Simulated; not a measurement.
TiPbO3 (cubic perovskite, Pm-3m) at seven volumes, LDA in a plane-wave PAW code, scaled uniformly. One row is withheld.

```tsv
V (Å³/atom)	P (GPa)
10.668	23.91
11.020	14.60
11.372	6.70
11.723	-0.01
12.075	?
12.427	-10.56
12.779	-14.66
```

Q: Fit the shown pressures and predict the withheld one.

A: Third-order Birch–Murnaghan: P = (3/2)B₀(x^(7/2) − x^(5/2))[1 + (3/4)(B′ − 4)(x − 1)] with x = (V₀/V)^(2/3). Least squares on the six rows gives V₀ = 11.723 Å³/atom, B₀ = 205.7 GPa, B′ = 4.42. At V = 12.075, x = 0.9805 and P = -5.70 GPa. The run itself gave -5.71 GPa.

This is a known high-temperature phase of the composition, computed here at zero pressure and temperature. The LDA relaxation kept the symmetry of its start. At this level the phase is dynamically unstable (imaginary phonons). The run is not spin-polarised. Spin–orbit coupling is left out wherever it is not named.

Potentials: the earlier of the program's two PAW sets. The files were generated under PBE; for other functionals the program regenerates the frozen cores, and for LDA and PBEsol the local potential too.
